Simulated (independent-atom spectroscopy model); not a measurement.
Simulated ion backscattering from a thin film (Rutherford cross sections with L'Ecuyer screening, mean atomic weights, no energy loss or resonances); ideal resolution, and atoms about as light as the ion give no peak. Conditions: 2 MeV ⁷Li ions, scattering angle 150°.

Question: Which composition gives this spectrum?

```tsv
energy (keV)	relative intensity
659	1.9
771	5.3
1659	100.0
```

In this model the signal per atom, relative to the largest, is 0.0375 for the peak at 659, 0.0530 for the peak at 771, 1.00 for the peak at 1659.

A. Ce₂MgSi₂
B. Ce₆Mg₂₃Si
C. CeMg₂Si₂
D. CeMgSi₂

Answer: A. Assignments: 659 Mg, 771 Si, 1659 Ce. Intensity over signal per atom gives Mg 1.9/0.0375 ≈ 50, Si 5.3/0.0530 ≈ 100, Ce 100.0/1.00 ≈ 100, in the ratio 1 : 2 : 2.
